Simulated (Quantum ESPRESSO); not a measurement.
BaZrO$_{3}$, space group I4/mcm (No. 140):

```yaml
crystal:
  lattice:
    - [-2.97696, 2.97696, 4.21394]
    - [2.97696, -2.97696, 4.21394]
    - [2.97696, 2.97696, -4.21394]
  atoms:
    - { symbol: Ba, position: [0.75000, 0.25000, 0.50000] }
    - { symbol: Ba, position: [0.25000, 0.75000, 0.50000] }
    - { symbol: Zr, position: [0.00000, 0.00000, 0.00000] }
    - { symbol: Zr, position: [0.50000, 0.50000, 0.00000] }
    - { symbol: O, position: [0.75000, 0.75000, 0.00000] }
    - { symbol: O, position: [0.25000, 0.25000, 0.00000] }
    - { symbol: O, position: [0.23937, 0.73937, 0.97874] }
    - { symbol: O, position: [0.76063, 0.26063, 0.02126] }
    - { symbol: O, position: [0.73937, 0.76063, 0.50000] }
    - { symbol: O, position: [0.26063, 0.23937, 0.50000] }
```
The geometry is a computed Materials Project entry, not a measured one. It is BaZrO3 in I4/mcm; whether this form has been observed was not checked. Stability against distortions was not tested. The run has no spin polarisation.

```
site  Wyckoff letter  site symmetry
----  --------------  -------------
Ba                 b           -42m
Zr                 c            4/m
O1                 a            422
O2                 h            m2m
```

Cores are frozen. Against all-electron runs on small test molecules, this scheme's |Vzz| missed by −2 to +6 % on O. Ba had no test against all-electron runs. Spin–orbit coupling is left out, a limit on Ba.

Q: Where does symmetry force the field gradient to vanish or to be axial, and what does the PAW reconstruction of the field gradient on a scalar-relativistic PBE ground state (a modified build of Quantum ESPRESSO, JTH datasets) give?

A: 
```json
[
 {"site": "Ba", "by symmetry": "axial, η = 0 (an axis of order 3 or more)", "Vzz (a.u.)": "-0.056", "η_Q": "0.00"},
 {"site": "Zr", "by symmetry": "axial, η = 0 (an axis of order 3 or more)", "Vzz (a.u.)": "under 0.02", "η_Q": "–"},
 {"site": "O1", "by symmetry": "axial, η = 0 (an axis of order 3 or more)", "Vzz (a.u.)": "-0.126", "η_Q": "0.00"},
 {"site": "O2", "by symmetry": "η is free", "Vzz (a.u.)": "-0.123", "η_Q": "0.03"}
]
```
